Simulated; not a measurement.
Input file for the program:

Input:
```yaml
crystal:
  lattice:
    - [-3.3285171436, 3.3285171436, 3.3285171436]
    - [3.3285171436, -3.3285171436, 3.3285171436]
    - [3.3285171436, 3.3285171436, -3.3285171436]
  atoms:
    - { symbol: N, position: [0.1434978744, 0.1434978744, 0.1434978744] }
    - { symbol: N, position: [0.8565021256, 0.5, 0.0] }
    - { symbol: N, position: [0.5, 0.0, 0.3565021256] }
    - { symbol: N, position: [0.0, 0.8565021256, 0.5] }
    - { symbol: N, position: [0.3565021256, 0.5, 0.0] }
    - { symbol: N, position: [0.6434978744, 0.6434978744, 0.6434978744] }
    - { symbol: N, position: [0.0, 0.3565021256, 0.5] }
    - { symbol: N, position: [0.5, 0.0, 0.8565021256] }
    - { symbol: Zr, position: [0.25, 0.625, 0.375] }
    - { symbol: Zr, position: [0.375, 0.25, 0.625] }
    - { symbol: Zr, position: [0.75, 0.875, 0.125] }
    - { symbol: Zr, position: [0.125, 0.75, 0.875] }
    - { symbol: Zr, position: [0.625, 0.375, 0.25] }
    - { symbol: Zr, position: [0.875, 0.125, 0.75] }
kpoints:
  mp_grid: { grid: [6, 6, 6] }
basis: { xc_grid: 2 }
hamiltonian:
  xc: lda
  pseudopotentials: { kind: paw }
scf:
  occupations: { method: gaussian, width: 0.01 }
relax:
  f_tol: 0.002
  max_steps: 60
  cell: { stress_tol: 0.03 }
output: { eigenvalues: true }
```

Output (shortened):

```
Pseudopotential: N, paw, valence charge 5
Pseudopotential: Zr, paw, valence charge 12
Functional definition: SPW92
Crystal: 14 atoms, lattice volume = 147.507 Å³
Basis set: ecut = 420 eV, 2899 PW (Γ), exchange–correlation on 80×80×80 points (8 copies of the dense FFT grid, shifted against one another)
Bands: 70, of which v1, the nominal top of the filled ones, is band 56 counted from 1 (55 counted from 0)
Symmetry: 24 space group operations
Space group: I-43d (ITA 220), of the structure as read, at distance tolerance 5.3e-5 Å
k-points: 16 of 216 (time reversal used)
SCF iter   1: F=—  HF=-27480.214528 eV  |F-HF|=—  |Δ(HF+E_count)|=         —  Δρ=1.24e-2  dr2=2.14e-1  ethr=1.77e-3  ⟨swp⟩=5.1  Hψ=4087  notcnv=0  defer=26
preconditioner: auto → Resta (q_TF=auto, 2.606 Å⁻¹)
SCF iter   2: F=—  HF=-27480.169624 eV  |F-HF|=—  |Δ(HF+E_count)|=   4.49e-2  Δρ=4.84e-3  dr2=1.43e-2  ethr=1.91e-4  ⟨swp⟩=2.0  Hψ=1888  notcnv=0  defer=142
SCF iter   3: F=—  HF=-27480.167010 eV  |F-HF|=—  |Δ(HF+E_count)|=   2.61e-3  Δρ=2.52e-3  dr2=2.97e-3  ethr=1.28e-5  ⟨swp⟩=2.0  Hψ=1572  notcnv=0  defer=142
SCF iter   4: F=—  HF=-27480.166672 eV  |F-HF|=—  |Δ(HF+E_count)|=   3.38e-4  Δρ=4.47e-4  dr2=1.07e-4  ethr=2.65e-6  ⟨swp⟩=1.0  Hψ=978  notcnv=0  defer=142
SCF iter   5: F=—  HF=-27480.166668 eV  |F-HF|=—  |Δ(HF+E_count)|=   3.71e-6  Δρ=3.56e-5  dr2=6.07e-7  ethr=9.56e-8  ⟨swp⟩=2.0  Hψ=1487  notcnv=0  defer=142
SCF iter   6: F=—  HF=-27480.166669 eV  |F-HF|=—  |Δ(HF+E_count)|=   6.14e-7  Δρ=3.50e-6  dr2=7.86e-9  ethr=8.93e-11  ⟨swp⟩=9.9  Hψ=4899  notcnv=0
SCF iter   7: F=-27480.166669 eV  HF=-27480.166669 eV  |F-HF|=2.55e-11  |Δ(HF+E_count)|=   1.70e-9  Δρ=3.87e-7  dr2=1.86e-10  ethr=7.02e-12  ⟨swp⟩=2.0  Hψ=2220  notcnv=0
SCF 1 converged in 7 iterations: F = -27480.166669 eV  dr2 = 1.86e-10
relax step   1: F+E_penalty+E_count = -27480.16666877 eV  Δ(F+E_penalty+E_count) = +0.000e0 eV  max|allowed force component| = 1.188e-4 eV/Å  Δτ_max = 0.0000 Å  P = -0.001 GPa  Ω = 147.507 Å³  (7 SCF iters, dr2 threshold 1.00e-7 eV, accepted)
Crystal: 14 atoms, lattice volume = 147.507 Å³
iter 1 solved again at ethr=1.93e-8 eV; its pass at ethr=3.10e-3 eV (dr2=2.16e-5 eV) is discarded
SCF iter   1: F=—  HF=-27480.166666 eV  |F-HF|=—  |Δ(HF+E_count)|=         —  Δρ=4.21e-7  dr2=2.06e-10  ethr=1.93e-8  ⟨swp⟩=4.1  Hψ=7547  notcnv=0
preconditioner: auto → Resta (q_TF=auto, 2.606 Å⁻¹)
SCF iter   2: F=—  HF=-27480.166669 eV  |F-HF|=—  |Δ(HF+E_count)|=   2.90e-6  Δρ=2.83e-7  dr2=9.27e-11  ethr=1.00e-12  ⟨swp⟩=3.0  Hψ=2289  notcnv=0
SCF iter   3: F=-27480.166669 eV  HF=-27480.166669 eV  |F-HF|=4.37e-11  |Δ(HF+E_count)|=  1.46e-11  Δρ=1.63e-7  dr2=4.49e-11  ethr=1.00e-12  ⟨swp⟩=4.9  Hψ=3919  notcnv=0
SCF 2 converged in 3 iterations: F = -27480.166669 eV  dr2 = 4.49e-11
relax step   2: F+E_penalty+E_count = -27480.16666877 eV  Δ(F+E_penalty+E_count) = +1.455e-11 eV  max|allowed force component| = 1.194e-4 eV/Å  Δτ_max = 0.0000 Å  P = -0.001 GPa  Ω = 147.507 Å³  stress off target by 1.07e-3 GPa  SCF on the basis re-selected …
basis re-selected at this cell: Δ(F+E_penalty+E_count) = +1.455e-11 eV, ΔP =  0.000 GPa vs the last step
the relaxation is at rest under the 24 symmetry operations that the run kept from its start: a minimum is not shown …
SCF converged after 3 iterations
Stability not checked: this state was not tested for a lower state beside it, because too few of the mixer's solves of this state at the end of the SCF gave a …
Free energy (F): -27480.166669 eV
Harris-Foulkes:  -27480.166669 eV  (|F-HF|=4.37e-11)
Internal energy: -27480.166669 eV  (E = F + TS)
E sigma→0 (E₀):  -27480.166669 eV
Fermi energy:    16.929139 eV
--- Per-component energies (eV) ---
  E_band       = -32.436751
  E_kinetic    = 3076.755339
  E_local      = -3700.255178  (includes V_loc(G=0)·N_el)
  E_nonlocal   = 861.100030
  E_hartree    = 1080.183449
  E_xc         = -1458.761822
  E_vxc        = -1777.884587  (∫ρ·V_xc dr)
  E_paw        = -18032.598825  (= ΣΔE_a)
  E_vpaw       = -652.520065  (= ΣTr[D̂ρ^β])
  E_aug_tail   = 0.000882  (compensation charges beyond the density's cutoff)
  E_ewald      = -9309.453302
  E_core_change = 2.862758  (= ΣΔE_core)
  E_smearing   =  0.000000  (= −TS)
  E_closure    = 0.000000  (closes the sum)
  Σ components = -27480.166669   (vs F -27480.166669, Δ=0.00e0)
  [band-id]    e_kinetic+e_local+e_nonlocal+2·e_hartree+e_vxc+e_vpaw+e_augmentation_tail = -32.436680   (vs E_band -32.436751, Δ=7.17e-5)
--- Forces (eV/Å), atoms counted from 1 ---
  atom   1  N      0.00011938     0.00011938     0.00011938
  atom   2  N      0.00011938    -0.00011938    -0.00011938
  atom   3  N     -0.00011938    -0.00011938     0.00011938
  atom   4  N     -0.00011938     0.00011938    -0.00011938
  atom   5  N      0.00011938    -0.00011938    -0.00011938
  atom   6  N      0.00011938     0.00011938     0.00011938
  atom   7  N     -0.00011938     0.00011938    -0.00011938
  atom   8  N     -0.00011938    -0.00011938     0.00011938
  atom   9  Zr     0.00000000     0.00000000     0.00000000
  atom  10  Zr     0.00000000     0.00000000     0.00000000
  atom  11  Zr     0.00000000     0.00000000     0.00000000
  atom  12  Zr     0.00000000     0.00000000     0.00000000
  atom  13  Zr     0.00000000     0.00000000     0.00000000
  atom  14  Zr     0.00000000     0.00000000     0.00000000
  max |Σ_I F_I| component: 1.15e-16 eV/Å
--- Stress (GPa, compression-positive) ---
       -0.001071       0.000000       0.000000
        0.000000      -0.001071       0.000000
        0.000000       0.000000      -0.001071
  P = ⅓ Tr σ = -0.0011 GPa (-0.011 kbar)
--- Band table (eV; the first three rows and the last of 16) ---
  k-point 0: bands = ["-31.7067", "-31.5348", "-31.5348", "-31.5348", "-31.4788", "-31.4788", "-10.3978", "-10.3978", "-10.3978", "-10.2781", "-10.2781", "-10.2781", "-10.2045", "-9.7072", "-9.7072", "-9.7072", "-9.6097", "-9.6097", "-9.3601", "-9.3601", …
  k-point 1: bands = ["-31.6939", "-31.5421", "-31.5367", "-31.5361", "-31.4818", "-31.4784", "-10.4419", "-10.4309", "-10.3620", "-10.3379", "-10.1816", "-10.1789", "-10.1049", "-9.8311", "-9.7526", "-9.7028", "-9.5624", "-9.5088", "-9.4595", "-9.4047", …
  k-point 2: bands = ["-31.6591", "-31.5690", "-31.5402", "-31.5393", "-31.4838", "-31.4788", "-10.4587", "-10.4572", "-10.2965", "-10.2746", "-10.1660", "-10.0379", "-9.9368", "-9.9019", "-9.7797", "-9.7272", "-9.6812", "-9.5112", "-9.4933", "-9.4904", …
  k-point 15: bands = ["-31.5455", "-31.5455", "-31.5455", "-31.5455", "-31.5455", "-31.5455", "-10.1893", "-10.1893", "-10.1893", "-10.1893", "-10.1893", "-10.1893", "-10.0410", "-10.0410", "-9.5826", "-9.5826", "-9.5826", "-9.5826", "-9.5431", "-9.5431", …
--- Relaxed structure (1 steps of the walk, 1 accepted, 1 SCFs on fresh bases) ---
  F+E_penalty+E_count = -27480.16666877 eV   max|allowed force component| = 1.194e-4 eV/Å   (the final SCF, on the basis selected at the relaxed cell)
  cell:  # Å, volume = 147.5069 Å³
    - [-3.3285171436, 3.3285171436, 3.3285171436]
    - [3.3285171436, -3.3285171436, 3.3285171436]
    - [3.3285171436, 3.3285171436, -3.3285171436]
  atoms:
    - { symbol: N, position: [0.1434978744, 0.1434978744, 0.1434978744] }
    - { symbol: N, position: [0.8565021256, 0.5, 0.0] }
    - { symbol: N, position: [0.5, 0.0, 0.3565021256] }
    - { symbol: N, position: [0.0, 0.8565021256, 0.5] }
    - { symbol: N, position: [0.3565021256, 0.5, 0.0] }
    - { symbol: N, position: [0.6434978744, 0.6434978744, 0.6434978744] }
    - { symbol: N, position: [0.0, 0.3565021256, 0.5] }
    - { symbol: N, position: [0.5, 0.0, 0.8565021256] }
    - { symbol: Zr, position: [0.24999999999999997, 0.625, 0.3750000000000001] }
    - { symbol: Zr, position: [0.37500000000000006, 0.24999999999999997, 0.625] }
    - { symbol: Zr, position: [0.75, 0.875, 0.125] }
    - { symbol: Zr, position: [0.12499999999999997, 0.7500000000000001, 0.8750000000000001] }
    - { symbol: Zr, position: [0.625, 0.3750000000000001, 0.25] }
    - { symbol: Zr, position: [0.8750000000000001, 0.12499999999999997, 0.7500000000000001] }
```

Cost: very roughly 40 core-seconds on shared cores.

The cell was relaxed with LDA under the symmetry of its start. No spin polarisation was allowed. Spin–orbit coupling is left out wherever it is not named.

Potentials: the later of the program's two PAW sets.

The program is a plane-wave DFT code.
